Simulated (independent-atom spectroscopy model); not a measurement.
**MgV₂O₂F₆: X-ray fluorescence**

Material: MgV₂O₂F₆, density 2.816 g/cm³ (from a DFT-relaxed cell). Calculated with the Sherman equation for a thick sample under monochromatic light: primary fluorescence only, ideal detector. Only a fixed set of main lines is modelled (Kα, Kβ; from Sc Lℓ, Lη, Lα, Lβ1-4,6,15, Lγ1-3; from Gd Mα and Mβ, which are rough), and Siegbahn partners within 80 eV are merged at their weighted mean. Lines under 1 keV or 0.3 % are left out.

Input settings:

```yaml
task: "xrf"
elements: ["Mg", "V", "O", "F"]
counts: [1, 2, 2, 6]
density: 2.816   # g/cm^3
photon_energy: 17.479   # keV
incidence_angle: 45   # deg
take_off_angle: 45   # deg
```

Conditions: 17.479 keV photons, incidence 45°, take-off 45° from the surface.

```tsv
energy (keV)	assignment	relative intensity	depth (μm)
4.950	V Kα1,2	100.0	26
5.427	V Kβ1,3	16.6	33
```

The depth is the 1/e sampling depth of each line in this geometry.

No peak is listed for Mg, O, F: its lines are not excited, lie outside the range or fall under the cut.
